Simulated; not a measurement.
Q: Each is relaxed and computed with r²SCAN in a plane-wave PAW code. Which is the only metal?
A) CaO, CsCl type
B) BaTiO3, cubic perovskite
C) TiO2, Pbcn (Ti on 4c, O on 8d)
D) TiAs, CsCl type

A: D, TiAs, CsCl type. TiAs: metal; TiO2: gap 3.05 eV (indirect); BaTiO3: gap 2.18 eV (indirect); CaO: gap 3.27 eV (indirect). Constructed cells (a structure type filled with these elements, in neither database checked): TiAs, CsCl type. Not the usual ambient phase: TiO2, Pbcn (Ti on 4c, O on 8d); BaTiO3, cubic perovskite; CaO, CsCl type. Unstable at this level: TiAs, CsCl type; BaTiO3, cubic perovskite; CaO, CsCl type. All cells were relaxed under the symmetry of their starts (and spin orders); stability against distortions was not tested throughout. Rows with no word on spin ran without spin polarisation. Spin–orbit coupling is left out wherever it is not named.

Potentials: the earlier of the program's two PAW sets. The files were generated under PBE; for other functionals the program regenerates the frozen cores, and for LDA and PBEsol the local potential too.
